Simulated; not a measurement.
The relaxed structure here is a generated cell of BAs: the first start was made by placing the elements on the sites of a structure type, and the end was not matched to a known phase here, so it may be hypothetical. Known forms of BAs include space group No. 216.

A relaxed structure of BAs. All values below come from PBEsol (plane waves to 420 eV, PAW, scalar-relativistic).

```xyz
2
Lattice="0.0000 2.2833 2.2833 2.2833 0.0000 2.2833 2.2833 2.2833 0.0000" Properties=species:S:1:pos:R:3 pbc="T T T"
B      0.0000     0.0000     0.0000
As     2.2833     2.2833     2.2833
```

Q: Determine the symmetry and give the standard cell with its independent sites.

A: Space group Fm-3m (No. 225); a = b = c = 4.5666 Å, α = β = γ = 90.00°

```csv
atom,site,symmetry,x,y,z
B,4a,m-3m,0.0000,0.0000,0.0000
As,4b,m-3m,0.5000,0.5000,0.5000
```

This is the rock salt type.

Q: Give the shortest distances between elements (the closest pairs, up to four, under 3.6 Å).

A: As–B 2.28 Å; As–As 3.23 Å; B–B 3.23 Å.

The volume per atom is 11.90 Å³ and the band gap is no gap (metallic). The density of states at the Fermi level comes out as about 0.39 states/eV/atom (0.05 eV Fermi–Dirac broadening, 18×18×18 k-mesh).

No spin polarisation in the result.

The run could not lower the symmetry of its start; a shaken copy of this end point relaxes with PBEsol to F-43m (No. 216), 0.84 eV/atom lower.
